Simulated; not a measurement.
AgI (zinc blende, space group No. 216) at seven volumes, DFT-LDA with PAW potentials, scaled uniformly. One row is withheld.

| V (Å³/atom) | P (GPa) | gap on the k-mesh (eV) |
|---|---|---|
| 29.098 | 5.01 | 1.07 |
| 30.058 | 3.02 | 1.07 |
| 31.017 | 1.37 | 1.06 |
| 31.976 | 0.00 | 1.06 |
| 32.936 | ? | ? |
| 33.895 | -2.07 | 1.05 |
| 34.854 | -2.84 | 1.06 |

Q: Fit the shown pressures and predict the withheld one.

A: P = (3/2)B₀(x^(7/2) − x^(5/2))[1 + (3/4)(B′ − 4)(x − 1)] with x = (V₀/V)^(2/3). Least squares on the six rows gives V₀ = 31.978 Å³/atom, B₀ = 41.4 GPa, B′ = 5.27. At V = 32.936, x = 0.9805 and P = -1.13 GPa. The run itself gave -1.13 GPa.

Q: Do the same for the gap.

A: A parabola in y = ln(V/V₀) gives E_g = 1.06 + (-0.1)y + (1)y² eV; at y = 0.0295 that is 1.06 eV. The run gave 1.06 eV.

Space group F-43m (zinc blende). The cell was relaxed with LDA under the symmetry of its start; phonons on a q-mesh show no instability. No spin polarisation was allowed. Scalar-relativistic: spin–orbit coupling is off unless named, which matters more the heavier the elements.

Potentials: the later of the program's two PAW sets.
